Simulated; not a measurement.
SiNi in space group Pnma (No. 62; Si on 4c, Ni on 4c) at seven volumes, PBEsol (plane waves, PAW), shape and atoms relaxed at each. One row is withheld.

```
V (Å³/atom)  P (GPa)
-----------  -------
10.741             ?
11.095         12.92
11.449          5.99
11.803          0.01
12.157         -5.07
12.511         -9.36
12.865        -12.95
```

Question: Fit the shown pressures and predict the withheld one.

Answer: P = (3/2)B₀(x^(7/2) − x^(5/2))[1 + (3/4)(B′ − 4)(x − 1)] with x = (V₀/V)^(2/3). Least squares on the six rows gives V₀ = 11.803 Å³/atom, B₀ = 182 GPa, B′ = 4.44. At V = 10.741, x = 1.0649 and P = 21.17 GPa. The run itself gave 20.52 GPa.

Symmetry was held in the PBEsol relaxation; of distortions, only those at the zone centre were tested. The run is not spin-polarised.

Potentials: the earlier of the program's two PAW sets. The files were generated under PBE; for other functionals the program regenerates the frozen cores, and for LDA and PBEsol the local potential too.
